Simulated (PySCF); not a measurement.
**What different calculations give for the cation GeI⁺ (charge +1, singlet; connectivity [Ge][I], charge not written)**

```json
[
 {"quantity": "highest occupied level", "value": "-13.93 eV", "level": "B3LYP/def2-TZVPD, PySCF", "conditions": "[1]"},
 {"quantity": "highest occupied level", "value": "-16.35 eV", "level": "HF/def2-TZVPD, PySCF", "conditions": "[1]"},
 {"quantity": "highest occupied level", "value": "-13.47 eV", "level": "r2SCAN/def2-TZVPD, PySCF", "conditions": "[1]"},
 {"quantity": "mean static polarisability", "value": "54.6 bohr³", "level": "B3LYP/def2-TZVPD, PySCF", "conditions": "[1]"},
 {"quantity": "mean static polarisability", "value": "54.3 bohr³", "level": "HF/def2-TZVPD, PySCF", "conditions": "[1]"},
 {"quantity": "mean static polarisability", "value": "54.1 bohr³", "level": "r2SCAN/def2-TZVPD, PySCF", "conditions": "[1]"},
 {"quantity": "orbital gap", "value": "4.62 eV", "level": "B3LYP/def2-TZVPD, PySCF", "conditions": "[1]"},
 {"quantity": "orbital gap", "value": "10.27 eV", "level": "HF/def2-TZVPD, PySCF", "conditions": "[1]"},
 {"quantity": "orbital gap", "value": "3.67 eV", "level": "r2SCAN/def2-TZVPD, PySCF", "conditions": "[1]"}
]
```

[1] gas phase, geometry B3LYP-D3(BJ)/def2-TZVP.

Each value carries the errors of the level beside it; levels differ from row to row.
